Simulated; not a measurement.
Unnamed-code input:

Unnamed-code input:
```yaml
crystal:
  lattice:
    - [-2.1292262577, 3.4331799598, 3.6215674767]
    - [2.1292262577, -3.4331799598, 3.6215674767]
    - [2.1292262577, 3.4331799598, -3.6215674767]
  atoms:
    - { symbol: Y, position: [0.7932694816, 0.5432694816, 0.25] }
    - { symbol: Y, position: [0.2067305184, 0.4567305184, 0.75] }
    - { symbol: Cu, position: [0.6119796609, 0.165017523, 0.4469621379] }
    - { symbol: Cu, position: [0.3880203391, 0.834982477, 0.5530378621] }
    - { symbol: Cu, position: [0.218055385, 0.165017523, 0.0530378621] }
    - { symbol: Cu, position: [0.781944615, 0.834982477, 0.9469621379] }
kpoints:
  mp_grid: { grid: [11, 11, 11] }
  band_path:
    path:
      - [[0.0, 0.0, 0.0], [0.5, 0.5, -0.5], [0.3364152663, 0.6635847337, -0.3364152663]]  # Γ-X-F_2
      - [[-0.3364152663, 0.3364152663, 0.3364152663], [0.0, 0.0, 0.0], [0.4746673608, -0.4746673608, 0.4746673608]]  # Σ_0-Γ-Y_0
      - [[0.5253326392, 0.4746673608, -0.4746673608], [0.5, 0.5, -0.5]]  # U_0-X
      - [[0.0, 0.0, 0.0], [0.0, 0.5, 0.0], [0.25, 0.25, 0.25], [0.5, 0.0, 0.0], [0.0, 0.0, 0.0], [0.0, 0.0, 0.5], [0.25, 0.25, 0.25]]  # Γ-R-W-S-Γ-T-W
    npoints: 10
hamiltonian:
  xc: r2scan
  pseudopotentials: { kind: paw }
scf:
  n_extra_bands: 12
  convergence: { dr2_threshold: 0.0000000001 }
  occupations: { method: gaussian, width: 0.1 }
checkpoint: { write: metal.run }
output:
  forces: true
  stress: true
  eigenvalues: true
  cutoff_correction: 700 eV
  dos:
    e_range: [-15.0, 12.0]
    de: 0.05
    nscf_kmesh: { grid: [17, 17, 17] }
    projected: { site_lists: { cell: [Cu, Y] } }
```

Output (shortened):

```
Pseudopotentials: kind: paw
Pseudopotential: Y, paw, valence charge 11
Pseudopotential: Cu, paw, valence charge 19
Functional definition: r2SCAN
Crystal: 6 atoms, lattice volume = 105.895 Å³
Basis set: ecut = 500 eV, 2687 PW (Γ), exchange–correlation on 160×160×160 points (64 copies of the dense FFT grid, shifted against one another)
Bands: 61, of which v1, the nominal top of the filled ones, is band 49 counted from 1 (48 counted from 0)
Symmetry: 8 space group operations
Space group: Imma (ITA 74), of the structure as read, at distance tolerance 4.7e-5 Å
k-points: 216 of 1331
PAW frozen core: Y, regenerated for the run's functional
PAW frozen core: Cu, regenerated for the run's functional
Initial wavefunctions: pseudopotential atomic-orbital guess
Eigensolver: davidson
Functional: x = r2scan, c = r2scan; τ floored in thin density (d = 2e-4 eV/Å³)
SCF iter   1: F=—  HF=-34245.998448 eV  |F-HF|=—  |Δ(HF+E_count)|=         —  Δρ=3.55e-2  dr2=1.02e0  dr2_τ=1.45e-2  ethr=1.77e-3  ⟨swp⟩=5.5  Hψ=41832  notcnv=0  defer=347
all-band conjugate gradients solve this SCF's bands
preconditioner: auto → Kerker (q_TF=auto, 2.693 Å⁻¹)
SCF iter   2: F=—  HF=-34246.041559 eV  |F-HF|=—  |Δ(HF+E_count)|=   4.31e-2  Δρ=2.39e-2  dr2=2.82e-1  dr2_τ=8.24e-3  ethr=1.04e-3  ⟨swp⟩=2.0  Hψ=21956  notcnv=0  defer=1011
SCF iter   3: F=—  HF=-34245.943886 eV  |F-HF|=—  |Δ(HF+E_count)|=   9.77e-2  Δρ=8.19e-3  dr2=1.01e-1  dr2_τ=2.34e-4  ethr=2.88e-4  ⟨swp⟩=2.6  Hψ=21921  notcnv=0  defer=1011
SCF iter   4: F=—  HF=-34245.924409 eV  |F-HF|=—  |Δ(HF+E_count)|=   1.95e-2  Δρ=2.56e-3  dr2=4.83e-3  dr2_τ=2.72e-4  ethr=1.03e-4  ⟨swp⟩=1.0  Hψ=15341  notcnv=0  defer=1006
SCF iter   5: F=—  HF=-34245.927105 eV  |F-HF|=—  |Δ(HF+E_count)|=   2.70e-3  Δρ=1.18e-3  dr2=3.90e-3  dr2_τ=2.32e-5  ethr=4.92e-6  ⟨swp⟩=2.0  Hψ=17257  notcnv=0  defer=1006
SCF iter   6: F=—  HF=-34245.926890 eV  |F-HF|=—  |Δ(HF+E_count)|=   2.14e-4  Δρ=8.95e-4  dr2=1.06e-3  dr2_τ=2.85e-6  ethr=3.98e-6  ⟨swp⟩=2.4  Hψ=16265  notcnv=0  defer=1006
SCF iter   7: F=—  HF=-34245.926796 eV  |F-HF|=—  |Δ(HF+E_count)|=   9.44e-5  Δρ=1.20e-4  dr2=2.65e-5  dr2_τ=4.15e-7  ethr=1.08e-6  ⟨swp⟩=2.0  Hψ=16262  notcnv=0  defer=1006
SCF iter   8: F=—  HF=-34245.926794 eV  |F-HF|=—  |Δ(HF+E_count)|=   2.30e-6  Δρ=2.80e-5  dr2=1.84e-6  dr2_τ=3.67e-8  ethr=2.70e-8  ⟨swp⟩=2.0  Hψ=17590  notcnv=0  defer=1006
SCF iter  14: F=-34245.926795 eV  HF=-34245.926795 eV  |F-HF|=2.18e-11  |Δ(HF+E_count)|=  2.18e-11  Δρ=1.36e-7  dr2=1.45e-11  dr2_τ=2.66e-13  ethr=1.00e-12  ⟨swp⟩=3.8  Hψ=35648  notcnv=0
SCF 1 converged in 14 iterations: F = -34245.926795 eV  dr2 = 1.45e-11
NSCF: frozen V_eff on 114 k-points
NSCF: frozen V_eff on 729 k-points
WARN: pass on a band path, mesh or list of k-points …
SCF converged after 14 iterations
Free energy (F): -34245.926795 eV
Harris-Foulkes:  -34245.926795 eV  (|F-HF|=2.18e-11)
Internal energy: -34245.908493 eV  (E = F + TS)
E sigma→0 (E₀):  -34245.917644 eV
Entropy (-TS):   -0.018302 eV (-3.050 meV/atom)
Estimated correction to a cutoff of 700 eV: -0.007702 eV
Fermi energy:    13.462570 eV
--- Per-component energies (eV) ---
  E_band       = -1974.665807
  E_kinetic    = 1810.143683
  E_local      = -21398.256612  (includes V_loc(G=0)·N_el)
  E_nonlocal   = 1665.568493
  E_hartree    = 9438.095075
  E_xc         = -672.505513
  E_vxc        = -946.440978  (∫ρ·V_xc dr)
  E_paw        = -12384.652021  (= ΣΔE_a)
  E_vpaw       = -2043.446260  (= ΣTr[D̂ρ^β])
  E_aug_tail   = 0.000601  (compensation charges beyond the density's cutoff)
  E_vtau       = 61.574513  (kinetic-family band-sum trace: ∫τ·v_τ [+ j·A + Jᵃ·Aᵃ] dr)
  E_ewald      = -12702.789860
  E_core_change = -1.512339  (= ΣΔE_core)
  E_smearing   = -0.018302  (= −TS)
  E_closure    = 0.000000  (closes the sum)
  Σ components = -34245.926795   (vs F -34245.926795, Δ=0.00e0)
  [band-id]    e_kinetic+e_local+e_nonlocal+2·e_hartree+e_vxc+e_vpaw+e_augmentation_tail+e_vtau = -1974.666411   (vs E_band -1974.665807, Δ=-6.04e-4)
--- Forces (eV/Å), atoms counted from 1 ---
  atom   1  Y      0.00000000     0.00000000     0.00000949
  atom   2  Y      0.00000000     0.00000000    -0.00000949
  atom   3  Cu     0.00000000    -0.00005706     0.00007689
  atom   4  Cu     0.00000000     0.00005706    -0.00007689
  atom   5  Cu     0.00000000     0.00005706     0.00007689
  atom   6  Cu     0.00000000    -0.00005706    -0.00007689
  max |Σ_I F_I| component: 6.94e-18 eV/Å
--- Stress (GPa, compression-positive) ---
       -0.004770       0.000000       0.000000
        0.000000       0.000525       0.000000
        0.000000       0.000000       0.003010
  P = ⅓ Tr σ = -0.0004 GPa (-0.004 kbar)
  The stress holds the Pulay correction. Without it, at fixed plane waves, as pw.x and ABINIT print it: P = -0.0690 GPa
  The stress includes an estimate of the error left by incomplete SCF convergence (largest component 0.0001 GPa).
--- Band table (eV; the first three rows and the last of 216) ---
  k-point 0: bands = ["-103.2808", "-103.2766", "-103.2718", "-103.2696", "-59.1246", "-59.1226", "-59.1196", "-59.1054", "-59.1044", "-59.1004", "-59.0825", "-59.0616", "-59.0610", "-59.0565", "-59.0467", "-59.0391", "-30.7204", "-30.6706", "-10.2590", "-10.1405", "-10.0288", "-10.0091", "-10.0062", "-9.8968", "5.6698", "8.7011", "9.3838", "9.4702", "9.5957", "9.6031", "9.7505", "9.9604", "9.9651", "10.0019", "10.0815", "10.1104", "10.1262", "10.1758", "10.3584", "10.4245", "10.6497", "10.7406", "10.7801", "11.0423", "11.0892", "11.5869", "12.3973", "13.0358", "13.1394", "13.3948", "13.4900", "14.0465", "14.6796", "16.9511", "17.5785", "17.8922", "18.1651", "18.4602", "20.0738", "20.0905", "20.7001"]
  k-point 1: bands = ["-103.2806", "-103.2765", "-103.2720", "-103.2698", "-59.1246", "-59.1221", "-59.1197", "-59.1057", "-59.1042", "-59.0995", "-59.0827", "-59.0618", "-59.0613", "-59.0591", "-59.0449", "-59.0389", "-30.7192", "-30.6714", "-10.2518", "-10.1406", "-10.0419", "-10.0133", "-9.9994", "-9.9038", "5.7905", "8.7498", "9.4185", "9.4382", "9.5539", "9.6323", "9.7998", "9.8232", "9.9305", "9.9850", "10.0721", "10.1101", "10.1721", "10.2293", "10.3624", "10.4201", "10.6476", "10.7236", "10.8067", "11.0350", "11.0705", "11.5657", "11.9784", "13.1506", "13.3342", "13.4835", "13.5589", "14.0467", "14.6263", "16.8577", "17.4589", "17.8812", "18.1598", "18.5673", "19.7314", "20.1819", "20.6834"]
  k-point 2: bands = ["-103.2801", "-103.2760", "-103.2726", "-103.2701", "-59.1244", "-59.1207", "-59.1199", "-59.1064", "-59.1031", "-59.0971", "-59.0831", "-59.0644", "-59.0625", "-59.0621", "-59.0421", "-59.0385", "-30.7156", "-30.6738", "-10.2314", "-10.1416", "-10.0657", "-10.0235", "-9.9929", "-9.9237", "6.1405", "8.8827", "9.4028", "9.4841", "9.5079", "9.6644", "9.6774", "9.7440", "9.8245", "9.9122", "10.0732", "10.1143", "10.2326", "10.3024", "10.4096", "10.4515", "10.5697", "10.7595", "10.8515", "11.0173", "11.0187", "11.4986", "11.5079", "13.0831", "13.4087", "13.6721", "13.8494", "14.0134", "14.5840", "16.4422", "16.9210", "18.1770", "18.2361", "18.8219", "19.5765", "20.1082", "20.4153"]
  k-point 215: bands = ["-103.2796", "-103.2774", "-103.2730", "-103.2688", "-59.1260", "-59.1206", "-59.1151", "-59.1149", "-59.1058", "-59.0937", "-59.0718", "-59.0710", "-59.0615", "-59.0600", "-59.0500", "-59.0339", "-30.7026", "-30.6870", "-10.3027", "-10.1890", "-10.0840", "-9.9742", "-9.9657", "-9.8693", "8.1549", "8.3489", "8.7455", "9.1926", "9.4205", "9.4983", "9.7041", "9.7855", "9.7949", "9.8146", "9.8543", "9.9640", "10.0964", "10.1060", "10.3407", "10.5068", "10.5503", "10.6934", "10.7322", "10.9763", "10.9837", "11.0616", "11.2528", "11.6335", "13.5150", "14.9981", "15.4826", "15.5601", "15.7978", "15.9846", "16.6061", "17.1374", "17.4130", "17.4269", "19.0462", "19.0983", "19.3499"]
  band table: 61 of 61 bands, residual norms ≤ 1.0e-3 eV
```

Cost: roughly 12 core-minutes on shared cores.

The workflow started from a Materials Project entry (that database holds measured and hypothetical structures alike); the Crystallography Open Database files this formula in space group No. 74, but the cells were not matched. Its standing as an ambient phase is unchecked. The r²SCAN relaxation kept the symmetry of its start; its stability against distortions is not shown here. No spin polarisation was allowed. Axis ratios of metals converge slowly with the k-mesh, so a and c are less sure than the volume. Spin–orbit coupling is left out wherever it is not named.

Potentials: the later of the program's two PAW sets.

The unnamed code is a plane-wave DFT program.
